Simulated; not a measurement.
An unnamed-code run. Input:

Unnamed-code input:
```yaml
crystal:
  lattice:
    - [0.0, 2.7837774657, 2.7837774657]
    - [2.7837774657, 0.0, 2.7837774657]
    - [2.7837774657, 2.7837774657, 0.0]
  atoms:
    - { symbol: Se, position: [0.75, 0.75, 0.75] }
    - { symbol: Zn, position: [0.0, 0.0, 0.0] }
kpoints:
  mp_grid: { grid: [9, 9, 9] }
  band_path:
    path:
      - [[0.0, 0.0, 0.0], [0.5, 0.0, 0.5], [0.625, 0.25, 0.625]]  # Γ-X-U
      - [[0.375, 0.375, 0.75], [0.0, 0.0, 0.0], [0.5, 0.5, 0.5], [0.5, 0.25, 0.75], [0.5, 0.0, 0.5]]  # K-Γ-L-W-X
      - [VBM, CBM]
    npoints: 18
basis: { xc_grid: 2 }
hamiltonian:
  xc: lda
  pseudopotentials: { kind: paw }
scf:
  n_extra_bands: 8
  convergence: { dr2_threshold: 0.0000000001 }
  occupations: { method: fixed }
checkpoint: { write: static.run }
output:
  forces: true
  stress: true
  eigenvalues: true
  cutoff_correction: 700 eV
  dos:
    e_range: [-15.0, 12.0]
    de: 0.05
    nscf_kmesh: { grid: [13, 13, 13] }
    projected: { site_lists: { cell: [Se, Zn] } }
```

Output (shortened):

```
Pseudopotentials: kind: paw
Pseudopotential: Se, paw, valence charge 16
Pseudopotential: Zn, paw, valence charge 12
Functional definition: SPW92
Crystal: 2 atoms, lattice volume = 43.145 Å³
Basis set: ecut = 420 eV, 869 PW (Γ), exchange–correlation on 54×54×54 points (8 copies of the dense FFT grid, shifted against one another)
Bands: 22, of which v1, the nominal top of the filled ones, is band 14 counted from 1 (13 counted from 0)
Symmetry: 24 space group operations
Space group: F-43m (ITA 216), of the structure as read, at distance tolerance 3.5e-5 Å
k-points: 35 of 729 (time reversal used)
PAW frozen core: Se, regenerated for the run's functional, and the local potential with it
PAW frozen core: Zn, regenerated for the run's functional, and the local potential with it
Initial wavefunctions: pseudopotential atomic-orbital guess
Eigensolver: davidson
Functional: x = slater, c = lda
SCF iter   1: F=—  HF=-8630.853222 eV  |F-HF|=—  |Δ(HF+E_count)|=         —  Δρ=5.38e-3  dr2=7.00e-3  ethr=1.77e-3  ⟨swp⟩=4.9  Hψ=3326  notcnv=0  defer=200
all-band conjugate gradients solve this SCF's bands
preconditioner: auto → none
SCF iter   2: F=—  HF=-8630.851065 eV  |F-HF|=—  |Δ(HF+E_count)|=   2.16e-3  Δρ=2.03e-3  dr2=8.69e-4  ethr=2.50e-5  ⟨swp⟩=2.0  Hψ=1404  notcnv=0  defer=208
SCF iter   3: F=—  HF=-8630.850960 eV  |F-HF|=—  |Δ(HF+E_count)|=   1.05e-4  Δρ=1.46e-3  dr2=4.01e-4  ethr=3.10e-6  ⟨swp⟩=2.0  Hψ=1010  notcnv=0  defer=206
SCF iter   4: F=—  HF=-8630.850852 eV  |F-HF|=—  |Δ(HF+E_count)|=   1.08e-4  Δρ=2.54e-4  dr2=2.22e-5  ethr=1.43e-6  ⟨swp⟩=2.0  Hψ=1006  notcnv=0  defer=205
SCF iter   5: F=—  HF=-8630.850844 eV  |F-HF|=—  |Δ(HF+E_count)|=   8.06e-6  Δρ=2.06e-5  dr2=1.86e-7  ethr=7.94e-8  ⟨swp⟩=2.0  Hψ=951  notcnv=0  defer=114
SCF iter   6: F=—  HF=-8630.850843 eV  |F-HF|=—  |Δ(HF+E_count)|=   5.19e-7  Δρ=4.91e-6  dr2=6.74e-9  ethr=6.66e-10  ⟨swp⟩=2.1  Hψ=1144  notcnv=0  defer=114
SCF iter   7: F=—  HF=-8630.850843 eV  |F-HF|=—  |Δ(HF+E_count)|=   1.26e-8  Δρ=2.05e-6  dr2=7.82e-10  ethr=2.41e-11  ⟨swp⟩=2.1  Hψ=1152  notcnv=0  defer=114
SCF iter   8: F=—  HF=-8630.850843 eV  |F-HF|=—  |Δ(HF+E_count)|=  2.73e-10  Δρ=2.58e-7  dr2=2.49e-11  ethr=1.00e-12  ⟨swp⟩=10.4  Hψ=4076  notcnv=0
SCF iter   9: F=-8630.850843 eV  HF=-8630.850843 eV  |F-HF|=5.46e-12  |Δ(HF+E_count)|=  6.73e-11  Δρ=5.19e-8  dr2=8.56e-13  ethr=1.00e-12  ⟨swp⟩=4.9  Hψ=2527  notcnv=0
SCF 1 converged in 9 iterations: F = -8630.850843 eV  dr2 = 8.56e-13
NSCF: frozen V_eff on 16 k-points
NSCF: frozen V_eff on 16 k-points
NSCF: frozen V_eff on 12 k-points
NSCF: frozen V_eff on 2 k-points
NSCF: frozen V_eff on 2 k-points
NSCF: frozen V_eff on 2 k-points
NSCF: frozen V_eff on 2 k-points
NSCF: frozen V_eff on 2 k-points
NSCF: frozen V_eff on 2 k-points
NSCF: frozen V_eff on 129 k-points
NSCF: frozen V_eff on 84 k-points
SCF converged after 9 iterations
Free energy (F): -8630.850843 eV
Harris-Foulkes:  -8630.850843 eV  (|F-HF|=5.46e-12)
Internal energy: -8630.850843 eV  (E = F + TS)
E sigma→0 (E₀):  -8630.850843 eV
Estimated correction to a cutoff of 700 eV: -0.003032 eV
Fermi energy:    7.206863 eV
--- Per-component energies (eV) ---
  E_band       = -377.506504
  E_kinetic    = 252.133171
  E_local      = -4322.949983  (includes V_loc(G=0)·N_el)
  E_nonlocal   = 27.336176
  E_hartree    = 2001.379152
  E_xc         = -239.796262
  E_vxc        = -152.902157  (∫ρ·V_xc dr)
  E_paw        = -3582.890358  (= ΣΔE_a)
  E_vpaw       = -183.881002  (= ΣTr[D̂ρ^β])
  E_aug_tail   = -0.000959  (compensation charges beyond the density's cutoff)
  E_ewald      = -2769.836286
  E_core_change = 3.774504  (= ΣΔE_core)
  E_smearing   =  0.000000  (= −TS)
  E_closure    = 0.000000  (closes the sum)
  Σ components = -8630.850843   (vs F -8630.850843, Δ=0.00e0)
  [band-id]    e_kinetic+e_local+e_nonlocal+2·e_hartree+e_vxc+e_vpaw+e_augmentation_tail = -377.506449   (vs E_band -377.506504, Δ=5.49e-5)
--- Forces (eV/Å), atoms counted from 1 ---
  atom   1  Se     0.00000000     0.00000000     0.00000000
  atom   2  Zn     0.00000000     0.00000000     0.00000000
  max |Σ_I F_I| component: 1.94e-16 eV/Å
--- Stress (GPa, compression-positive) ---
       -0.004977       0.000000       0.000000
        0.000000      -0.004977       0.000000
        0.000000       0.000000      -0.004977
  P = ⅓ Tr σ = -0.0050 GPa (-0.050 kbar)
  The stress holds the Pulay correction. Without it, at fixed plane waves, as pw.x and ABINIT print it: P = -0.0538 GPa
  The stress includes an estimate of the error left by incomplete SCF convergence (largest component  0.0000 GPa; it does not cover the PAW one-centre terms).
--- Band table (eV; the first three rows and the last of 35) ---
  k-point 0: bands = ["-39.9579", "-39.9579", "-39.9579", "-39.9523", "-39.9523", "-6.4700", "0.3422", "0.3422", "0.3422", "0.7521", "0.7521", "7.2069", "7.2069", "7.2069", "8.4568", "12.9062", "12.9062", "12.9062", "17.0553", "18.8355", "18.8355", "20.2053"]
  k-point 1: bands = ["-39.9578", "-39.9578", "-39.9578", "-39.9523", "-39.9523", "-6.3814", "0.3445", "0.3563", "0.3563", "0.7506", "0.7506", "5.9990", "7.0702", "7.0702", "9.3663", "12.8418", "13.1288", "13.1288", "17.8185", "18.0357", "18.0357", "19.6207"]
  k-point 2: bands = ["-39.9578", "-39.9578", "-39.9578", "-39.9523", "-39.9523", "-6.1421", "0.3758", "0.3895", "0.3895", "0.7506", "0.7506", "4.3475", "6.7616", "6.7616", "9.8955", "13.4587", "13.5175", "13.5175", "17.6100", "17.6100", "17.9243", "20.6924"]
  k-point 34: bands = ["-39.9578", "-39.9577", "-39.9574", "-39.9523", "-39.9521", "-5.3023", "0.4582", "0.5572", "0.6934", "0.7399", "1.0603", "2.2231", "4.0373", "4.6009", "12.3702", "12.7168", "13.9112", "15.5888", "18.5459", "20.5138", "22.0462", "22.7715"]
  band table: 22 of 22 bands, residual norms ≤ 1.0e-3 eV
```

Cost: around 27 core-seconds (rough) on shared cores.

The cell was relaxed with LDA under the symmetry of its start; phonons on a q-mesh show no instability. Spin–orbit coupling is left out wherever it is not named.

Potentials: the later of the program's two PAW sets.

The unnamed code is a plane-wave DFT program.
